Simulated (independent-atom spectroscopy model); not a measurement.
# Rb₂AlInI₆: ion backscattering

Material: Rb₂AlInI₆, density 3.979 g/cm³ (from a DFT-relaxed cell). Simulated ion backscattering from a thin film (Rutherford cross sections with L'Ecuyer screening, mean atomic weights, no energy loss or resonances); ideal resolution, and atoms about as light as the ion give no peak.

Conditions: 2 MeV ⁴He ions, scattering angle 120°.

| energy (keV) | assignment | relative intensity | kinematic factor | cross section (b/sr) |
| --- | --- | --- | --- | --- |
| 1277 | Al | 0.99 | 0.6384 | 0.379 |
| 1738 | Rb | 16.3 | 0.8688 | 3.13 |
| 1801 | In | 14.3 | 0.9007 | 5.47 |
| 1819 | I | 100.0 | 0.9097 | 6.40 |

Question: How do the shares of the listed intensity compare with the atomic fractions?

Answer: I: 76.0 % of the intensity, 60.0 % of the atoms; Rb: 12.4 % of the intensity, 20.0 % of the atoms; In: 10.8 % of the intensity, 10.0 % of the atoms; Al: 0.8 % of the intensity, 10.0 % of the atoms. The Rutherford cross section grows roughly as Z².
